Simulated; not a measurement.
## Mg₂S₃ (R-3m) at 3 levels of theory

One geometry, relaxed with PBE; plane waves with PAW potentials, scalar-relativistic. No spin polarisation. Gaps are the least over mesh and band path; pressure is positive in compression, and isn't given for hybrids.

```
CELL_PARAMETERS angstrom
1.93192 1.11539 7.58351
-1.93192 1.11539 7.58351
0.00000 -2.23079 7.58351
ATOMIC_POSITIONS crystal
Mg 0.26677 0.26677 0.26677
Mg 0.73323 0.73323 0.73323
S 0.00000 0.00000 0.00000
S 0.45382 0.45382 0.45382
S 0.54618 0.54618 0.54618
```

```
 level  cutoff (eV)    k mesh  gap (eV)  pressure (GPa)
   PBE          420  12×12×12      1.32             0.0
r2SCAN          500  12×12×12      1.80            -1.3
 HSE06          420     6×6×6      2.40               -
```

The cell was found from a proposed guess, not taken from experiment.

Cost: 5 of the runs behind this (inputs of 5 atoms) needed 14 s to 27 min of wall time each (median 1.9 min), on one thread of Intel Xeon at 2.7 GHz. The hosts were shared with other jobs. The program was a development build.
